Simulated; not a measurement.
C:
```xyz
4
Lattice="3.4445 0.0000 0.0000 0.0000 3.4445 0.0000 0.0000 0.0000 26.0000" Properties=species:S:1:pos:R:3 pbc="T T F"
C      2.7582     1.7223    13.0000
C      0.6864     1.7223    13.0000
C      1.7223     2.7582    13.0000
C      1.7223     0.6864    13.0000
```
Free-standing layer in the xy plane with vacuum along z and no interaction between images.

Relaxed with PBE. Special points in fractions of this cell's reciprocal vectors: M (0.500, 0.500, 0.000); Γ (0.000, 0.000, 0.000); X (0.000, 0.500, 0.000).

**Question.** List the band energies nearest the Fermi level at these points for PBE in a plane-wave PAW code.

**Answer.** In eV from the Fermi level; about four levels below and three above (degenerate sets whole), none deeper than 8.9 eV; … stands for higher levels left out; points with the same levels are listed once.

| k | below | above |
|---|---|---|
| M | -3.39 -3.39 -2.80 -2.32 -2.32 | … |
| Γ | -6.96 -2.63 | 1.78 3.80 3.90 3.90 |
| X | -5.82 -5.37 -4.93 -2.68 | 4.20 … |

Space group P4/mmm. The layer was typed in or built on a layer type; whether it exists free-standing was not checked. It is flat by the symmetry kept. The PBE relaxation kept the symmetry of its start; its stability against distortions is not shown here.

Potentials: the later of the program's two PAW sets.
